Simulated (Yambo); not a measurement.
Optical response of WS$_{2}$ monolayer

```xyz
3
Lattice="3.1592 0.0000 0.0000 -1.5796 2.7359 0.0000 0.0000 0.0000 16.1000" Properties=species:S:1:pos:R:3 pbc="T T T"
S      0.0000     1.8239    -1.5766
S      0.0000     1.8239     1.5766
W      1.5796     0.9120     0.0000
```

Yambo, RPA with local fields on PBE bands; 24×24×1 mesh, 38 bands, 2 Ry local-field block, 0.2 eV broadening; field along x.

| E (eV) | Im α (Å) | Re α (Å) | Im α, independent particles |
|---|---|---|---|
| 0.0 | 0.00 | 6.20 | 0.00 |
| 0.4 | 0.07 | 6.26 | 0.08 |
| 0.8 | 0.16 | 6.47 | 0.17 |
| 1.1 | 0.30 | 6.88 | 0.31 |
| 1.5 | 0.58 | 7.60 | 0.62 |
| 1.9 | 1.63 | 8.78 | 1.77 |
| 2.2 | 3.06 | 8.91 | 3.32 |
| 2.6 | 5.33 | 10.2 | 5.98 |
| 3.0 | 10.2 | 7.23 | 10.6 |
| 3.4 | 8.71 | 1.91 | 7.96 |
| 3.8 | 6.26 | 2.12 | 5.84 |
| 4.1 | 7.35 | 2.19 | 7.33 |
| 4.5 | 6.76 | 0.79 | 7.01 |
| 4.9 | 6.16 | -0.19 | 6.46 |
| 5.2 | 5.03 | -0.56 | 5.42 |
| 5.6 | 4.55 | -0.35 | 5.15 |
| 6.0 | 4.17 | -0.68 | 4.66 |
| 6.4 | 3.88 | -0.67 | 4.29 |
| 6.8 | 4.02 | -0.92 | 4.44 |
| 7.1 | 3.59 | -1.43 | 3.76 |
| 7.5 | 3.07 | -1.65 | 3.23 |
| 7.9 | 2.25 | -1.40 | 2.36 |
| 8.2 | 2.24 | -1.04 | 2.40 |
| 8.6 | 2.39 | -0.98 | 2.54 |
| 9.0 | 1.84 | -1.28 | 1.98 |
| 9.4 | 1.64 | -0.91 | 1.84 |
| 9.8 | 1.78 | -0.69 | 2.10 |
| 10.1 | 1.83 | -0.79 | 2.23 |
| 10.5 | 1.58 | -0.74 | 2.03 |
| 10.9 | 1.85 | -0.55 | 2.41 |
| 11.2 | 1.89 | -0.74 | 2.26 |
| 11.6 | 1.87 | -1.14 | 2.03 |
| 12.0 | 1.57 | -1.16 | 1.74 |
| 12.4 | 1.39 | -1.16 | 1.62 |
| 12.8 | 1.19 | -1.11 | 1.41 |
| 13.1 | 1.20 | -0.98 | 1.38 |
| 13.5 | 1.21 | -1.08 | 1.32 |
| 13.9 | 0.97 | -1.09 | 1.04 |
| 14.2 | 0.98 | -1.05 | 1.06 |
| 14.6 | 0.85 | -1.05 | 0.89 |
| 15.0 | 0.78 | -1.00 | 0.79 |
| 15.4 | 0.74 | -0.94 | 0.73 |
| 15.8 | 0.65 | -0.90 | 0.68 |
| 16.1 | 0.69 | -0.87 | 0.72 |
| 16.5 | 0.62 | -0.92 | 0.54 |
| 16.9 | 0.50 | -0.88 | 0.44 |
| 17.2 | 0.45 | -0.79 | 0.41 |
| 17.6 | 0.44 | -0.71 | 0.37 |
| 18.0 | 0.50 | -0.64 | 0.36 |
| 18.4 | 0.54 | -0.70 | 0.30 |
| 18.8 | 0.51 | -0.75 | 0.24 |
| 19.1 | 0.44 | -0.75 | 0.21 |

α is the in-plane polarisability per area of the layer, a length; absorbance is 4πω Im α/c. Peak heights and small wiggles depend on the k mesh. Convergence of the RPA response with its 24×24×1 mesh was not tested. No excitonic effects at this level.

Without spin-orbit coupling, band edges of such heavy elements can be off by tenths of an eV.

Geometry relaxed with PBE+D3(BJ).
